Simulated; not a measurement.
MgCl₂O₈ at a changed volume — ³⁷Cl NMR of the central transition

Cell: a COD entry, relaxed with PBE at fixed cell and then changed (volume scaled by 1.04).

```cif
data_MgCl2O8
_symmetry_space_group_name_H-M 'P2_1/c'
_symmetry_Int_Tables_number 14
_cell_length_a 4.9210
_cell_length_b 8.5280
_cell_length_c 7.9766
_cell_angle_alpha 90.000
_cell_angle_beta 118.770
_cell_angle_gamma 90.000
loop_
_atom_site_label
_atom_site_type_symbol
_atom_site_symmetry_multiplicity
_atom_site_Wyckoff_symbol
_atom_site_fract_x
_atom_site_fract_y
_atom_site_fract_z
Mg Mg 2 a 0.0000 0.0000 0.0000
Cl Cl 4 e 0.3088 0.3310 0.2478
O7 O 4 e 0.2793 0.1594 0.2135
O11 O 4 e 0.0543 0.3810 0.2862
O15 O 4 e 0.6095 0.3559 0.4267
O19 O 4 e 0.2967 0.4144 0.0870
```

One atom of each set is listed.

Method: Kohn–Sham DFT, PBE, plane waves and PAW, scalar-relativistic, 420 eV cutoff, Γ-centred 5×3×3 k-points, Fermi–Dirac smearing 0.02 eV.

³⁷Cl has I = 3/2 and Q = -63.93 mb (Pyykkö 2018); at 16.4 T its Larmor frequency is ν₀ = 57.0 MHz. Only the quadrupole interaction is simulated: positions count from each site's isotropic chemical shift, and J coupling is left out, as are shift anisotropy and dipolar coupling, which fast spinning averages.

Task: Simulate the second-order pattern (fast magic-angle spinning, Gaussian broadening 0.2 kHz) of site Cl (4 O at 1.44–1.50 Å).

Result: The calculation gives C_Q = 2.89 MHz and η = 0.72, so ν_Q = 1.45 MHz and the centre of gravity lies at -75.4 ppm (-4.30 kHz).

(offset (kHz), height): (-10.53, 0), (-10.24, 0), (-9.96, 4), (-9.67, 8), (-9.39, 8), (-9.11, 8), (-8.82, 11), (-8.54, 20), (-8.26, 21), (-7.97, 22), (-7.69, 23), (-7.41, 24), (-7.12, 25), (-6.84, 26), (-6.56, 28), (-6.27, 30), (-5.99, 33), (-5.70, 38), (-5.42, 80), (-5.14, 100), (-4.85, 76), (-4.57, 71), (-4.29, 72), (-4.00, 85), (-3.72, 82), (-3.44, 63), (-3.15, 55), (-2.87, 50), (-2.59, 46), (-2.30, 42), (-2.02, 40), (-1.73, 38), (-1.45, 36), (-1.17, 34), (-0.88, 32), (-0.60, 31), (-0.32, 29), (-0.03, 8), (0.25, 0), (0.53, 0)

The atoms aren't relaxed in the changed cell (largest force 1.0 eV/Å).

Hardware: 2 threads of Arm Neoverse N1 (aarch64; 36 cores open to the job, memory cap 5.0 GiB, no GPU), a shared host with a load of 0.9 a core. Wall time 47 s, CPU time 92 s, peak memory 0.81 GiB.
